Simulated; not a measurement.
# Profile along the Ga–Sb line in hypothetical GaSb (rock salt)

hypothetical GaSb (rock salt)

```xyz
2
Lattice="0.0000 2.8233 2.8233 2.8233 0.0000 2.8233 2.8233 2.8233 0.0000" Properties=species:S:1:pos:R:3 pbc="T T T"
Ga     0.0000     0.0000     0.0000
Sb     2.8233     2.8233     2.8233
```

Fields along a shortest Ga–Sb line of a {100} plane (2.82 Å), from Ga to Sb, interpolated on the slice's grid (step about 0.2 Å). Level of theory: LDA (plane waves to 420 eV, PAW, scalar-relativistic). k mesh 14×14×14. Inside the PAW spheres the values are not all-electron values, and peaks at nuclei hang on which shells count as valence. GaSb was placed on the given prototype; in this space group it isn't among the measured cells at hand, so it is a hypothetical phase, unless it forms under other conditions; the measured ambient cells at hand have space group No. 216. GaSb was relaxed with its symmetry unable to fall. Spin-orbit coupling is left out, though Sb is heavy. The relaxation of GaSb began in Pnma and ended in this group.

```json
[
 {"distance from Ga (Å)": "0.00", "valence electron density (e/Å³)": "52.28", "electron localisation function": "x"},
 {"distance from Ga (Å)": "0.28", "valence electron density (e/Å³)": "21.73", "electron localisation function": "x"},
 {"distance from Ga (Å)": "0.56", "valence electron density (e/Å³)": "2.59", "electron localisation function": "0.14"},
 {"distance from Ga (Å)": "0.85", "valence electron density (e/Å³)": "0.59", "electron localisation function": "0.30"},
 {"distance from Ga (Å)": "1.13", "valence electron density (e/Å³)": "0.31", "electron localisation function": "0.39"},
 {"distance from Ga (Å)": "1.41", "valence electron density (e/Å³)": "0.29", "electron localisation function": "0.56"},
 {"distance from Ga (Å)": "1.69", "valence electron density (e/Å³)": "0.43", "electron localisation function": "0.47"},
 {"distance from Ga (Å)": "1.97", "valence electron density (e/Å³)": "0.95", "electron localisation function": "0.35"},
 {"distance from Ga (Å)": "2.26", "valence electron density (e/Å³)": "3.88", "electron localisation function": "0.11"},
 {"distance from Ga (Å)": "2.54", "valence electron density (e/Å³)": "14.34", "electron localisation function": "x"},
 {"distance from Ga (Å)": "2.82", "valence electron density (e/Å³)": "23.01", "electron localisation function": "x"}
]
```

x: too close to a nucleus for the ELF to mean much.

Density on the Ga–Sb line (2.82 Å) at its density minimum, 1.3 Å from Ga: 0.28 e/Å³. ELF at that point: 0.5. ELF maximum in the middle third of the Ga–Sb line: 0.56, 1.5 Å from Ga.
